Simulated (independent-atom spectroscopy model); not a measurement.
## Ion backscattering of Ba₂YTlCo₂O₇

Material: Ba₂YTlCo₂O₇, density 6.683 g/cm³ (from a DFT-relaxed cell). Calculated for a thin film: kinematic factor at the mean atomic weight, Rutherford cross section in the laboratory frame with L'Ecuyer screening, area = atoms × cross section. Energy loss, isotope splitting and nuclear resonances are left out, resolution is ideal, and atoms about as light as the ion give no peak.

Input settings:

```yaml
task: "rbs"
elements: ["Ba", "Y", "Tl", "Co", "O"]
counts: [2, 1, 1, 2, 7]
density: 6.683   # g/cm^3
ion: "H"
ion_energy: 0.2   # MeV
scattering_angle: 160   # deg
```

Conditions: 0.2 MeV ¹H ions, scattering angle 160°.

```tsv
energy (keV)	assignment	relative intensity	kinematic factor	cross section (b/sr)
156.6	O	7.4	0.7830	2.18
187.2	Co	23.8	0.9358	24.6
191.4	Y	24.5	0.9570	50.7
194.4	Ba	99.1	0.9719	102
196.2	Tl	100.0	0.9811	206
```
